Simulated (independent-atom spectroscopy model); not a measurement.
## Electron backscattering and penetration of Ca₂InOsO₆

Material: Ca₂InOsO₆, density 6.296 g/cm³ (from a DFT-relaxed cell). Monte Carlo simulation with 6000 electron tracks, free-atom Dirac elastic cross sections and the Joy-Luo stopping power; no straggling, secondaries or channelling.

Beam tilt 30° from the normal.

| beam (keV) | backscatter coefficient | mean exit energy / beam energy | depth holding 99 % of tracks (nm) | median deposition depth (nm) | radius holding 90 % of exits (nm) |
| --- | --- | --- | --- | --- | --- |
| 3 | 0.35 | 0.70 | 76 | 22 | 40 |
| 15 | 0.38 | 0.72 | 910 | 260 | 510 |
| 20 | 0.40 | 0.73 | 1400 | 420 | 810 |

Run: 1.3 s of CPU time on 1 thread of Intel(R) Xeon(R) Processor @ 2.60GHz (shared host), peak memory 0.87 GiB.
